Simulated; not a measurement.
LaScO3 (Pnma), relaxed with PBE (plane waves, PAW): a = 5.8353 Å, b = 8.1434 Å, c = 5.6979 Å, α = β = γ = 90.00°.

- gap (eV) = 3.92
- ΔH_f (eV/atom) = -3.50
- B₀ by P(V) fit (GPa) = 152
- K_Hill (GPa) = 153
- G_Hill (GPa) = 78.9
- ε∞ = 5.00
- ε0 = 34.8
- highest Γ mode, no LO–TO term (cm⁻¹) = 635
- electron conductivity mass (mₑ) = 1.3
- Θ_D (K) = 518

Q: The same phase is relaxed and computed with LDA in the same code. What are the cell and these values now?

A: a = 5.7102 Å, b = 7.9608 Å, c = 5.5951 Å, α = 90.00°, β = 90.00°, γ = 90.00°.

* **gap (eV)**: 3.90
* **ΔH_f (eV/atom)**: -3.71
* **B₀ by P(V) fit (GPa)**: 179
* **K_Hill (GPa)**: 180
* **G_Hill (GPa)**: 87.7
* **ε∞**: 5.09
* **ε0**: 29.5
* **highest Γ mode, no LO–TO term (cm⁻¹)**: 682
* **electron conductivity mass (mₑ)**: 1.2
* **Θ_D (K)**: 542

All cells were relaxed under the symmetry of their starts (and spin orders); stability against distortions was not tested throughout. Rows with no word on spin ran without spin polarisation. Spin–orbit coupling is left out wherever it is not named.

Potentials: the later of the program's two PAW sets.

The program is a plane-wave DFT code.

Formation energies count from the lowest solids of the elements computed at the same level, not from gases.
